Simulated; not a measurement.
**Thermal barriers: the amorphous limit**

Candidates compared on computed values. The layers that confine heat around a phase-change memory cell, and thermal barrier coatings, want the lowest attainable thermal conductivity.

The yardstick is sapphire. High-temperature limit of the Cahill–Pohl model. A layer 10 nm thick carries 3 GW/m².

**Data**

Computed with a plane-wave PAW program. v_l, v_t, Young's modulus: LDA, elastic tensor, Hill average; volume per atom: LDA, relaxed cell; gap: LDA.

Model: κ_min = k_B n^(2/3)(v_l + 2v_t)/2.48 = 0.5567 (v_l + 2v_t)/V^(2/3); drop = flux × thickness/κ_min; relative value = κ_min/κ_min,ref.

| crystal | v_l (km/s) | v_t (km/s) | V (Å³/atom) | Young's modulus (GPa) | E_g (eV) | κ_min (W/(m·K)) | temperature drop (K) | κ_min (relative) |
|---|---|---|---|---|---|---|---|---|
| Ga3AlN4 (Pm, mP8) | 8.01 | 4.54 | 10.84 | 292 | 2.62 | 1.942 | 15 | 0.61 |
| sapphire (α-Al2O3), reference | 10.80 | 6.33 | 8.32 | 404 | 6.43 | 3.181 | 9.4 | 1.00 |
| GaAlN2 (P3m1, hP4) | 8.65 | 4.92 | 10.64 | 297 | 3.09 | 2.128 | 14 | 0.67 |
| AlN (wurtzite) | 10.62 | 6.10 | 10.21 | 311 | 4.42 | 2.699 | 11 | 0.85 |
| AlP (zinc blende) | 7.99 | 4.44 | 20.05 | 121 | 1.42 | 1.273 | 24 | 0.40 |

Runs started from generated or typed cells of the structure named: sapphire; AlN; AlP. No claim is made that these are known or stable phases: Ga3AlN4 (Pm, mP8); GaAlN2 (P3m1, hP4). Spin–orbit coupling is left out unless named; it moves the gap of Ga3AlN4 (Pm, mP8), GaAlN2 (P3m1, hP4) by under 0.05 eV.

**Worked example**

For GaAlN2 (P3m1, hP4), step by step:

- κ_min = 0.5567 × (8.65 + 2 × 4.92)/10.64^(2/3) = 2.128 W/(m·K)
- temperature drop: 3 GW/m² × 10 nm/2.128 = 14 K
- relative κ_min: 2.128/3.181 = 0.67

Worked for sapphire:

- κ_min = 0.5567 × (10.80 + 2 × 6.33)/8.32^(2/3) = 3.181 W/(m·K)
- temperature drop: 3 GW/m² × 10 nm/3.181 = 9.4 K

**Result**

By relative κ_min (lowest first): AlP (0.40 ± 0.018), Ga3AlN4 (Pm, mP8) (0.61 ± 0.027), GaAlN2 (P3m1, hP4) (0.67 ± 0.030), AlN (0.85 ± 0.038), sapphire (1.00 ± 0.044). The ± follows from allowances picked for this note (v_l 5 %, v_t 5 %, volume per atom 4 %), carried to first order and added in quadrature, each row's own inputs moving alone; ≈ joins neighbours closer than their two ± added in quadrature. 4 of the 4 others clearly beat the reference on this figure.

**Caveats**

κ_min estimates the floor for disordered forms near or above the Debye temperature; it is no prediction for the crystal, which as a rule conducts more, and far more where bonds are stiff. Only crystals with gaps over 1.2 eV at this level were drawn, so that electrons carry little heat when undoped. Where several phases of a formula are at hand, those over 0.1 eV/atom above the lowest were not drawn (by r²SCAN where it compared them, else by the largest value; a layered or molecular lowest phase counts only with a dispersion term); other phases could lie lower still. Crystals of Pb, Bi, Tl or Hg, those whose gap spin–orbit coupling moves by over 0.3 eV, and those of Te, I or Sb with no such test at hand were not drawn. The rows are a sample and no shortlist: familiar crystals first, some related and some not, whatever their agreement with measurement; tables with many equal figures were not kept. Limits of the draw: no hydrogen; for moduli and speeds, an anisotropy index under 2.5, no layered crystals; no unfamiliar magnets, and cubic perovskites only if shown or known to be stable. As a rule kept out of such tables: 4f compounds, open-shell compounds run without a Hubbard term, cells found unstable in the tests at hand, cells close to a higher symmetry, and runs set to a pressure or over 12 % in volume from the crystal's fullest run.
